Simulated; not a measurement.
The relaxed structure here is a generated cell of AlNi: the first start was made by placing the elements on the sites of a structure type, and the end was not matched to a known phase here, so it may be hypothetical. Known forms of AlNi include space group No. 221.

One stationary structure of AlNi. Level of theory: PBE (plane waves to 420 eV, PAW, scalar-relativistic).

```
CELL_PARAMETERS angstrom
      0.00000     2.92330     2.92330
      2.92330     0.00000     2.92330
      2.92330     2.92330     0.00000
ATOMIC_POSITIONS crystal
  Al 0.25000 0.25000 0.25000
  Al 0.00000 0.00000 0.00000
  Ni 0.50000 0.50000 0.50000
  Ni 0.75000 0.75000 0.75000
```

Determine the symmetry and give the standard cell with its independent sites.

Space group Fd-3m, origin choice 1 (No. 227); a = b = c = 5.8466 Å, α = β = γ = 90.00°

```tsv
atom	site	symmetry	x	y	z
Al	8b	-43m	0.5000	0.5000	0.5000
Ni	8a	-43m	0.0000	0.0000	0.0000
```

This is the AFLOW prototype AB_cF16_227_a_b (B32, as in NaTl).

Give the shortest distances between elements (the closest pairs, up to four, under 3.6 Å).

Al–Ni 2.53 Å; Ni–Ni 2.53 Å; Al–Al 2.53 Å.

- Volume per atom: 12.49 Å³
- Band gap: zero (metallic)
- Density of states at the Fermi level: about 0.46 states/eV/atom (0.05 eV Fermi–Dirac broadening, 14×14×14 k-mesh)
- Magnetic moment: zero (the starting moments vanished)

No spin polarisation in the result: the starting moments vanished. A magnetic state may lie lower.

The run could not lose the symmetry of its start, so the end can be a saddle point.

All atoms sit on sites fixed by symmetry, so only the cell could relax.
